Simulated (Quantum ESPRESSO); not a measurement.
## Kohn-Sham bands of ZrSi (Pnma)

```xyz
8
Lattice="7.0073 0.0000 0.0000 0.0000 3.7927 0.0000 0.0000 0.0000 5.3171" Properties=species:S:1:pos:R:3 pbc="T T T"
Zr     1.2279     0.9482     0.6623
Zr    -1.2279    -0.9482    -0.6623
Zr     2.2758    -0.9482    -1.9963
Zr    -2.2758     0.9482     1.9963
Si     0.2991     0.9482    -1.9304
Si    -0.2991    -0.9482     1.9304
Si     3.2045    -0.9482     0.7281
Si    -3.2045     0.9482    -0.7281
```

Structure: Materials Project mp-893, symmetrised, not relaxed again. COD (Crystallography Open Database) has the formula in 2 space groups, this one among them (matched by group alone). Computed values, not measurements, from PBEsol: Quantum ESPRESSO (norm-conserving PseudoDojo potentials, cutoff 53 Ry, no spin polarisation, no spin-orbit coupling) on a Γ-centred 4×4×4 mesh, then Wannier90. Density: 6×8×6 mesh, cold smearing 0.01 Ry.

Energies are relative to the Fermi level; weights are on the orthonormalised atomic waves of the pseudopotential files, averaged over the group. 64 electrons a cell are treated as valence.

```
bands  from (eV)  to (eV)  filling  weight on atomic waves
-----  ---------  -------  -------  ----------------------
1–4       -48.60   -48.53   filled                       …
5–16      -26.93   -26.46   filled                       …
17–20     -11.30    -5.92   filled                       …
```

Q: Which atomic shells make up each group?

A: 
- 1–4, weight on atomic waves: Zr 4s 95 %
- 5–16, weight on atomic waves: Zr 4p 98 %
- 17–20, weight on atomic waves: Si 3s 50 %, Si 3p 18 %, Zr 4d 18 %

No gap over 0.05 eV opens at the Fermi level at this level of theory.
